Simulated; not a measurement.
**Structures of NbSn: which is lowest?**

Plane-wave DFT with scalar-relativistic PAW potentials, cutoff 420 eV, Γ-centred meshes chosen by cell and gap, Gaussian smearing with energies taken to zero width. Every cell was relaxed (cell and atoms) in a run of its own, within the symmetry of its start. Functional: PBE.

Relaxed structures (starts from databases or built by putting these elements on another compound's sites):
A. Pmmm, 4 atoms in the computed cell, a = 3.123 Å, b = 3.578 Å, c = 3.592 Å; sites (symmetry × multiplicity) Nb mmm × 1, Sn mmm × 1; start: built
B. P4/mmm, 2 atoms in the computed cell, a = 3.391 Å, c = 3.474 Å; sites (symmetry × multiplicity) Nb 4/mmm × 1, Sn 4/mmm × 1; start: built
C. Fm-3m, 2 atoms in the computed cell, a = 5.644 Å; sites (symmetry × multiplicity) Nb m-3m × 4, Sn m-3m × 4; start: built

Question: Rank them by energy. Could pressure change the order?

Answer:
```csv
structure,group,E − E(lowest) (meV/atom),V (Å³/atom),gap on mesh (eV)
A,Pmmm,0.0,20.06,0.00
B,P4/mmm,14.2,19.97,0.00
C,Fm-3m,295,22.48,0.00
```

A is lowest, 14 meV/atom under B. The two lowest differ in volume by under 3 %, too little for a first-order estimate of what pressure does to that pair (other pairs aren't weighed here); with rigid cells even 3 % in favour of the higher one would need about 4 GPa. Other structures may lie lower than all of these, and vibrations aren't counted.

Cost: 3 timed runs behind this (PBE cell relaxation; inputs of 2 to 4 atoms) took 33 s to 6.8 min of wall time each, on one thread of Intel Xeon Platinum 8375C (Ice Lake). Launch command: `dft run input.yaml --threads 1 --pin off --max-ram 2560MiB --backend cpu --events-out ev --progress --plain --runs-dir out`. The hosts were shared with other jobs. The program was a development build.
